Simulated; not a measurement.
input.yaml

```yaml
crystal:
  lattice:
    - [-1.9828295177, 2.0314986109, 3.6570706417]
    - [1.9828295177, -2.0314986109, 3.6570706417]
    - [2.1489356377, 2.1976047309, -3.6570706417]
  atoms:
    - { symbol: Li, position: [0.5, 0.5, 0.0] }
    - { symbol: Tl, position: [0.0, 0.0, 0.0] }
    - { symbol: Pd, position: [0.7970433482, 0.2970433482, 0.5] }
    - { symbol: Pd, position: [0.2029566518, 0.7029566518, 0.5] }
basis:
  ecutwfc: 420
kpoints:
  mp_grid: { grid: [12, 12, 12] }
hamiltonian:
  xc: pbe
scf:
  occupations: { method: gaussian, width: 0.1 }
output:
  forces: true
  stress: true
  eigenvalues: true
```

Run as
```bash
dft run input.yaml --threads 1 --pin off --max-ram 1331MiB --backend cpu --events-out ev --progress --plain --runs-dir out
```

Method: DFT PBE, scalar-relativistic, plane waves, PAW.

Part of what the program printed, abridged:

```
Pseudopotentials: kind: paw
Pseudopotential: Li, paw, valence charge 3, recommended cutoff 420 eV (normal)
Pseudopotential: Tl, paw, valence charge 13, recommended cutoff 420 eV (normal)
Pseudopotential: Pd, paw, valence charge 18, recommended cutoff 420 eV (normal)
Functional definition: PBE
Crystal: 4 atoms, lattice volume = 63.802 Å³
Basis set: ecut = 420 eV, 1239 PW (Γ), exchange–correlation on 64×64×64 points (8 copies of the dense FFT grid, shifted against one another)
Bands: 32, of which v1, the nominal top of the filled ones, is band 26 counted from 1 (25 counted from 0)
Symmetry: 4 space group operations
Space group: C2/m (ITA 12), of the structure as read, at distance tolerance 4.0e-5 Å
k-points: 476 of 1728
Initial density: superposition of atomic densities (neutral atoms: chi_scale 0, normalization atom), corrected by the library's trained network
Initial wavefunctions: pseudopotential atomic-orbital guess
Functional: x = pbe(κ = 0.804, μ = 0.21951497), c = pbe(β = 0.06672455)
SCF iter   1: F=—  HF=-25595.260874 eV  |F-HF|=—  |Δ(HF+E_count)|=         —  Δρ=2.54e-3  dr2=3.17e-3  ethr=1.77e-3  ⟨swp⟩=5.7  Hψ=61296  notcnv=0  defer=31
SCF iter   2: F=—  HF=-25595.261141 eV  |F-HF|=—  |Δ(HF+E_count)|=   2.67e-4  Δρ=1.34e-3  dr2=8.88e-4  ethr=6.10e-6  ⟨swp⟩=2.3  Hψ=24061  notcnv=0  defer=31
SCF iter   3: F=—  HF=-25595.261110 eV  |F-HF|=—  |Δ(HF+E_count)|=   3.04e-5  Δρ=2.38e-4  dr2=5.64e-5  ethr=1.71e-6  ⟨swp⟩=2.1  Hψ=19326  notcnv=0  defer=31
SCF iter   4: F=—  HF=-25595.261097 eV  |F-HF|=—  |Δ(HF+E_count)|=   1.32e-5  Δρ=7.00e-5  dr2=4.81e-6  ethr=1.08e-7  ⟨swp⟩=2.1  Hψ=20778  notcnv=0  defer=31
SCF iter   5: F=—  HF=-25595.261096 eV  |F-HF|=—  |Δ(HF+E_count)|=   1.02e-6  Δρ=2.00e-5  dr2=3.97e-7  ethr=9.24e-9  ⟨swp⟩=2.2  Hψ=20825  notcnv=0  defer=31
SCF iter   6: F=-25595.261096 eV  HF=-25595.261096 eV  |F-HF|=1.59e-8  |Δ(HF+E_count)|=   5.96e-8  Δρ=6.55e-6  dr2=4.22e-8  ethr=1.92e-10  ⟨swp⟩=7.1  Hψ=58426  notcnv=0
SCF 1 converged in 6 iterations: F = -25595.261096 eV  dr2 = 4.22e-8
SCF converged after 6 iterations
Free energy (F): -25595.261096 eV
Harris-Foulkes:  -25595.261096 eV  (|F-HF|=1.59e-8)
Internal energy: -25595.255189 eV  (E = F + TS)
E sigma→0 (E₀):  -25595.258143 eV
Entropy (-TS):   -0.005907 eV (-1.477 meV/atom)
Fermi energy:    14.670159 eV
--- Per-component energies (eV) ---
  E_band       = -452.849093
  E_kinetic    = 1396.903314
  E_local      = -5514.359714  (includes V_loc(G=0)·N_el)
  E_nonlocal   = 719.833138
  E_hartree    = 2240.874100
  E_xc         = -580.682934
  E_vxc        = -582.236851  (∫ρ·V_xc dr)
  E_paw        = -17692.339958  (= ΣΔE_a)
  E_vpaw       = -954.732945  (= ΣTr[D̂ρ^β])
  E_aug_tail   = 0.000456  (compensation charges beyond the density's cutoff)
  E_ewald      = -6165.483592
  E_smearing   = -0.005907  (= −TS)
--- Forces (eV/Å), atoms counted from 1 ---
  atom   1  Li     0.00000000     0.00000000     0.00000000
  atom   2  Tl     0.00000000     0.00000000     0.00000000
  atom   3  Pd     0.00000000     0.00000000    -2.25193670
  atom   4  Pd     0.00000000     0.00000000     2.25193670
--- Stress (GPa, compression-positive) ---
       24.879485      -1.829108       0.000000
       -1.829108       2.340584       0.000000
        0.000000       0.000000      12.392472
  P = ⅓ Tr σ = 13.2042 GPa (132.042 kbar)
--- Band table (eV; the first three rows and the last of 476) ---
  k-point 0: bands = ["-69.4825", "-69.4683", "-35.3517", "-35.2896", "-35.2827", "-35.2352", "-35.1883", "-35.1182", "-30.8661", "2.9186", "2.9291", "3.1333", "3.1537", "3.2269", "5.5619", "10.3597", "10.4924", "10.7397", "11.2250", "11.4223", "12.6020", "12.7481", "12.8063", "12.8806", "13.6175", "18.7339", "18.8392", "19.7154", "20.3572", "20.6526", "20.9437", "21.0090"]
  k-point 1: bands = ["-69.4823", "-69.4684", "-35.3505", "-35.2920", "-35.2824", "-35.2352", "-35.1866", "-35.1193", "-30.8660", "2.9126", "2.9352", "3.1303", "3.1612", "3.2222", "5.6577", "10.4402", "10.4823", "10.7145", "11.2684", "11.4675", "12.3652", "12.7891", "12.8571", "12.9019", "13.5602", "18.3004", "18.7939", "19.0310", "19.7416", "20.4873", "20.8959", "21.4518"]
  k-point 2: bands = ["-69.4817", "-69.4689", "-35.3474", "-35.2982", "-35.2821", "-35.2352", "-35.1820", "-35.1220", "-30.8657", "2.8958", "2.9518", "3.1184", "3.1863", "3.2094", "5.9369", "10.4198", "10.6750", "10.7307", "11.3022", "11.6309", "12.0468", "12.7565", "12.7907", "13.0234", "13.3535", "17.2065", "18.0280", "18.3004", "19.2634", "20.1191", "20.5269", "21.7273"]
  k-point 475: bands = ["-69.4789", "-69.4718", "-35.3538", "-35.2893", "-35.2875", "-35.2301", "-35.1928", "-35.1137", "-30.8653", "2.8441", "2.8835", "3.1211", "3.2027", "3.2210", "7.1309", "9.4077", "11.1177", "11.4697", "11.5025", "11.8423", "12.0478", "12.5182", "12.6874", "12.9541", "13.4841", "13.6346", "14.7378", "15.4017", "20.3615", "21.1908", "24.9528", "25.3048"]
```

Self-consistency was reached.

Spin–orbit coupling is left out, which can shift energies with elements as heavy as these.

Cost: the PBE single point behind this (4 atoms in its input) took 93 s (wall time) on one thread (processor not recorded). The program was a development build.
